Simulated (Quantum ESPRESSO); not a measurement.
## Electric field gradients in BaSrO₂ (changed cell)

```yaml
crystal:
  lattice:
    - [3.82265, 0.00000, 0.00000]
    - [0.00000, 3.82265, 0.00000]
    - [0.00000, 0.00000, 5.48208]
  atoms:
    - { symbol: Ba, position: [0.50000, 0.50000, 0.50000] }
    - { symbol: Sr, position: [0.00000, 0.00000, 0.00000] }
    - { symbol: O, position: [0.50000, 0.50000, 0.00000] }
    - { symbol: O, position: [0.00000, 0.00000, 0.50000] }
```
The cell was made here from a computed Materials Project entry: strained by +1 % along the unique axis and by -0.5 % across it, atoms relaxed (PBE without dispersion, pw.x of a modified build of Quantum ESPRESSO, symmetry kept). The parent is BaSrO2 in P4/mmm; whether this form has been observed was not checked. Stability against distortions was not tested.

Convention: |Vzz| is the largest principal value, η_Q = (Vxx − Vyy)/Vzz, |C_Q| = |eQVzz/h|. Cores are frozen. Against all-electron runs on small test molecules, this scheme's |Vzz| missed by −2 to +6 % on O. Ba, Sr had no test against all-electron runs. Spin–orbit coupling is left out, a limit on Ba.

Quadrupole moments taken as inputs (sizes, barn, from the tables of PySCF and pymatgen): ¹³⁷Ba 0.245, ⁸⁷Sr 0.305, ¹⁷O 0.0256.

Problem. What do the calculations give at each independent site (field gradients by a PBE PAW density (pw.x of Quantum ESPRESSO, JTH datasets) with the all-electron reconstruction of Petrilli and co-workers, 22.5 Ha, k-mesh 6×6×4 through Γ)?

Solution. 
```
site         site symmetry  Vzz (10²¹ V/m²)   η_Q   ∣C_Q∣ (MHz)
-----------  -------------  ---------------  ----  ------------
Ba (atom 1)          4/mmm             2.60  0.00  15.4 (¹³⁷Ba)
Sr (atom 2)          4/mmm             1.00  0.00   7.40 (⁸⁷Sr)
O1 (atom 3)          4/mmm            -2.46  0.00    1.52 (¹⁷O)
O2 (atom 4)          4/mmm             3.41  0.00    2.11 (¹⁷O)
```
